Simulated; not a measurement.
**A decomposition energy, worked out: Hf2Te**

Method: DFT PBE, scalar-relativistic, plane waves, PAW. Settings: cutoff 420 eV, Γ-centred meshes spaced at most about 0.3 Å⁻¹, and about 0.25 Å⁻¹ or finer for metals (2π included), Gaussian smearing. No spin polarisation.

The zero of energy is the elements' standard structures at the same level; no fitted shifts are applied.

Temperature and zero-point effects are left out. Weakly bound directions are ill-defined at this level, which has no dispersion term (Hf3Te2 I4/mmm). These runs have no spin–orbit coupling, which can matter for Hf and Te. The reference form of Te is held partly by dispersion forces, which this level lacks.

A trial structure of Hf2Te (reached from: random cell; relaxed: space group R-3m (No. 166), a = 5.291 Å, c = 8.860 Å) has a formation energy of 0.097 eV/atom. At its composition the lowest mixture among the elements and 7 reference phases computed alike (others may be missing) consists of these:

```json
{"phase": "Hf (solid)", "source": "element", "ΔE_f (eV/atom)": "-0.001"}
{"phase": "Hf3Te2 (I4/mmm)", "source": "Materials Project", "ΔE_f (eV/atom)": "-0.601"}
```

The lowest database cell of Hf (-0.001) lies slightly below the reference, hence the non-zero entry.

**Question.** Write the balanced decomposition and find its energy per atom, per formula unit and per mole of formula units.

**Answer.** Balancing Hf and Te gives 2 Hf2Te → Hf + Hf3Te2. The left side holds 6 atoms, and the products take 1/6 (Hf) and 5/6 (Hf3Te2) of them. The mixture therefore lies at 1/6 × (-0.001) + 5/6 × (-0.601) = -0.501 eV/atom. The reaction energy is -0.501 − (0.097) = -0.598 eV/atom. Times 3 atoms that is -1.794 eV per Hf2Te, and times 96.485 it is -173 kJ per mole of Hf2Te. Decomposition is downhill, so the trial structure is unstable against this mixture.
